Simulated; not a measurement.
## What DFT gives for Th

```yaml
crystal:
  lattice:
    - [3.78436, 0.00000, 0.00000]
    - [-1.89218, 3.27736, 0.00000]
    - [0.00000, 0.00000, 6.07641]
  atoms:
    - { symbol: Th, position: [0.33330, 0.66670, 0.25000] }
    - { symbol: Th, position: [0.66660, 0.33330, 0.75000] }
```

Single point with r2SCAN, no spin polarisation. Cutoff 500 eV, PAW datasets, 10×10×6 Γ-centred k mesh, fermi-dirac filling (width 0.1027 eV).

Question: Are the atoms at rest?

Answer: The forces vanish by the symmetry of the sites.

Question: What happens at the Fermi level?

Answer: It is a metal, with about 2.2 states/eV a cell as the mean within 0.25 eV of the Fermi level, mostly Th d (65 %) and Th f (26 %).

Question: What does the stress say?

Answer: The pressure is -6.0 GPa (compression positive), so with the atoms held at these fractions the cell would first shrink. The principal stresses -6.5, -6.5, -4.9 GPa differ, so its shape would change too.

Question: Describe some of the short contacts.

Answer: Th–Th at 3.74 Å: least valence density 0.12 e/Å³ and ELF 0.16 there. Both are smooth PAW fields, read partly inside the augmentation spheres.

Origin: a known structure type with other elements, at an estimated volume, so it need not be a known compound.

Timing: the run behind this (2 atoms in its input) took 22 s of wall time on one thread (processor not recorded). The program was a development build.
